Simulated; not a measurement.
Relaxed Ti2N (anti-rutile):

```yaml
crystal:
  lattice:
    - [9.72269, 0.00000, 0.00000]
    - [4.86134, 4.86134, 0.00000]
    - [0.00000, 0.00000, 2.97954]
  atoms:
    - { symbol: Ti, position: [0.29698, 0.20302, 0.50000] }
    - { symbol: Ti, position: [0.79698, 0.20302, 0.50000] }
    - { symbol: Ti, position: [0.70302, 0.79698, 0.50000] }
    - { symbol: Ti, position: [0.20302, 0.79698, 0.50000] }
    - { symbol: Ti, position: [0.00000, 0.29698, 0.00000] }
    - { symbol: Ti, position: [0.50000, 0.29698, 0.00000] }
    - { symbol: Ti, position: [0.00000, 0.70302, 0.00000] }
    - { symbol: Ti, position: [0.50000, 0.70302, 0.00000] }
    - { symbol: N, position: [0.00000, 0.50000, 0.50000] }
    - { symbol: N, position: [0.50000, 0.50000, 0.50000] }
    - { symbol: N, position: [0.00000, 0.00000, 0.00000] }
    - { symbol: N, position: [0.50000, 0.00000, 0.00000] }
```

The atoms are displaced by Q × the pattern below (from a DFPT mode at M = (0.5, 0.5, 0.0), largest move 1; Q in Å), at fixed cell. It is one choice among 2 degenerate patterns. (q is in reciprocal vectors of the primitive cell; the cell shown is doubled to hold the pattern.)

```json
[
 {"atom": "Ti1", "x": "0.997", "y": "-0.074", "z": "0.000"},
 {"atom": "Ti2", "x": "-0.997", "y": "0.074", "z": "0.000"},
 {"atom": "Ti3", "x": "0.997", "y": "-0.074", "z": "0.000"},
 {"atom": "Ti4", "x": "-0.997", "y": "0.074", "z": "0.000"},
 {"atom": "Ti5", "x": "0.028", "y": "0.995", "z": "0.000"},
 {"atom": "Ti6", "x": "-0.028", "y": "-0.995", "z": "0.000"},
 {"atom": "Ti7", "x": "0.028", "y": "0.995", "z": "0.000"},
 {"atom": "Ti8", "x": "-0.028", "y": "-0.995", "z": "0.000"},
 {"atom": "N9", "x": "0.895", "y": "-0.102", "z": "0.000"},
 {"atom": "N10", "x": "-0.895", "y": "0.102", "z": "0.000"},
 {"atom": "N11", "x": "0.061", "y": "0.892", "z": "0.000"},
 {"atom": "N12", "x": "-0.061", "y": "-0.892", "z": "0.000"}
]
```

Level of theory: LDA (plane waves to 420 eV, PAW, scalar-relativistic). k mesh 10×10×16 (Γ-centred), Fermi-Dirac smearing 0.05 eV. The energy includes the smearing's −TS. With partly filled bands, energies and forces of such displacements shift with the k mesh and the smearing. Ti2N is run without spin polarisation. Ti2N was relaxed with its symmetry unable to fall. The zero of ΔE is the undisplaced structure. The last digit holds for this mesh only.

| Q (Å) | ΔE (meV/cell) |
|---|---|
| -0.1000 | 403.5 |
| -0.0833 | 279.6 |
| -0.0667 | 178.7 |
| -0.0500 | withheld |
| -0.0333 | 44.5 |
| -0.0167 | 11.1 |
| 0.0000 | 0.0 |
| 0.0167 | 11.1 |
| 0.0333 | 44.5 |
| 0.0500 | withheld |
| 0.0667 | 178.7 |
| 0.0833 | 279.6 |
| 0.1000 | 403.5 |

### Question
Fit an even polynomial form (powers 2, 4) to the given rows and predict ΔE at Q = -0.0500.

### Answer
Least squares on the 11 given rows: ΔE = (40080)·Q² + (27860)·Q⁴, in meV/cell with Q in Å; root-mean-square residual 0.11 meV/cell. At -0.0500 the fit gives 100.4 meV/cell; the calculation gives 100.3 meV/cell, so the interpolation is off by 0.1 (+0.1 %). The quadratic term alone would give 100.2 meV/cell.

(A displaced cell: forces are minus the slopes of the energy, force constants its curvatures, and phonons follow from these.)
